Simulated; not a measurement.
NiTe2 (CdI2 type, P-3m1), DFT-PBE with PAW potentials, all energies at zero smearing, with the estimated change up to a 700 eV cutoff added, with one set of potentials and settings (totals compare only within such a set). Cell of 3 atoms (1 Ni, 2 Te): -19800.298 eV.

| element | reference phase | E (eV/atom) |
|---|---|---|
| Ni | Fm-3m, 1 atoms in the cell, spin-polarised | -5839.7239 |
| Te | P3_221, 3 atoms in the cell | -6979.9590 |

Formation energy per atom, worked out: (-19800.298 − 1×(-5839.7239) − 2×(-6979.9590))/3 = -0.219 eV/atom (-21 kJ per mol of atoms), at 0 K, without zero-point energy or fitted corrections.

The workflow started from an entry of the Crystallography Open Database (COD). Whether it is the stable phase at ambient conditions was not checked. Symmetry was held in the PBE relaxation; its stability against distortions is not shown here. The workflow began spin-polarised and lost its moments. A crystal of weakly bound layers computed without a dispersion correction: the cell and the soft elastic constants depend strongly on that. The references are the lowest solids computed at this level, not always the standard phases. Scalar-relativistic: spin–orbit coupling is off unless named, which matters more the heavier the elements.

Potentials: the later of the program's two PAW sets.
